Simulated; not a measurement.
LiCl (rock salt, Fm-3m) at seven volumes, DFT-PBE with PAW potentials, scaled uniformly. One row is withheld.

```json
[
 {"V (Å³/atom)": "15.537", "P (GPa)": "3.69", "gap on the k-mesh (eV)": "6.83"},
 {"V (Å³/atom)": "16.049", "P (GPa)": "2.26", "gap on the k-mesh (eV)": "6.63"},
 {"V (Å³/atom)": "16.561", "P (GPa)": "?", "gap on the k-mesh (eV)": "?"},
 {"V (Å³/atom)": "17.073", "P (GPa)": "0.01", "gap on the k-mesh (eV)": "6.26"},
 {"V (Å³/atom)": "17.585", "P (GPa)": "-0.87", "gap on the k-mesh (eV)": "6.10"},
 {"V (Å³/atom)": "18.098", "P (GPa)": "-1.63", "gap on the k-mesh (eV)": "5.95"},
 {"V (Å³/atom)": "18.610", "P (GPa)": "-2.27", "gap on the k-mesh (eV)": "5.81"}
]
```

Task: Fit the shown pressures and predict the withheld one.

Result: P = (3/2)B₀(x^(7/2) − x^(5/2))[1 + (3/4)(B′ − 4)(x − 1)] with x = (V₀/V)^(2/3). Least squares on the six rows gives V₀ = 17.079 Å³/atom, B₀ = 31.8 GPa, B′ = 4.31. At V = 16.561, x = 1.0207 and P = 1.05 GPa. The run itself gave 1.04 GPa.

Task: Do the same for the gap.

Result: A parabola in y = ln(V/V₀) gives E_g = 6.26 + (-5.6)y + (4)y² eV; at y = -0.0308 that is 6.44 eV. The run gave 6.44 eV.

Symmetry was held in the PBE relaxation; phonons on a q-mesh show no instability.

Potentials: the later of the program's two PAW sets.
